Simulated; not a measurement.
BN in space group P6_3mc (No. 186; Pearson symbol hP12) under volume change, DFT-PBEsol with PAW potentials, shape and atoms relaxed at each volume.

| V (Å³/atom) | E − E(relaxed) (meV/atom) | P (GPa) | gap on the k-mesh (eV) |
|---|---|---|---|
| 5.336 | 66.0 | 43.15 | 5.19 |
| 5.512 | 27.9 | 26.69 | 5.14 |
| 5.688 | 6.6 | 12.40 | 5.09 |
| 5.864 | 0.0 | -0.01 | 5.04 |
| 6.040 | 6.1 | -10.81 | 4.99 |
| 6.216 | 23.2 | -20.19 | 4.95 |
| 6.392 | 50.0 | -28.35 | 4.90 |

**Question.** What does a third-order Birch–Murnaghan fit give for V₀, B₀ and B′?

**Answer.** V₀ = 5.86 Å³/atom, B₀ = 385 GPa, B′ = 3.7.

**Question.** How does the gap respond to pressure near equilibrium?

**Answer.** dE_g/d ln V ≈ -1.6 eV, so dE_g/dP = −(dE_g/d ln V)/B₀ ≈ 4.2 meV/GPa (for the gap sampled on this mesh).

A made-up cell: these elements were put on the sites of a structure type. Its sites differ from those of the usual phase in this space group: another stacking or structure type. Symmetry was held in the PBEsol relaxation; of distortions, only those at the zone centre were tested.

Potentials: the later of the program's two PAW sets.
